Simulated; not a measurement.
CaO:
```xyz
2
Lattice="0.0000 2.5896 2.5896 2.5896 0.0000 2.5896 2.5896 2.5896 0.0000" Properties=species:S:1:pos:R:3 pbc="T T T"
Ca     0.0000     0.0000     0.0000
O      1.2948     1.2948     1.2948
```

Relaxed with PBEsol.

**Question.** Decompose the optical modes at the zone centre into irreducible representations, and say which are infrared and Raman allowed.

**Answer.** Point group -43m: Γ_opt = T2. Infrared: T2. Raman: T2.

**Question.** Assign frequencies (DFPT, PBEsol in a plane-wave PAW code; without the LO–TO term).

**Answer.** T2 381 cm⁻¹.

Space group F-43m (zinc blende). The start of the workflow was typed in or built on a structure type; neither database checked (COD, Materials Project) lists it. It is not the phase usual at ambient conditions (space group No. 225). Symmetry was held in the PBEsol relaxation; phonons on a q-mesh show no instability.

Potentials: the earlier of the program's two PAW sets. The files were generated under PBE; for other functionals the program regenerates the frozen cores, and for LDA and PBEsol the local potential too.
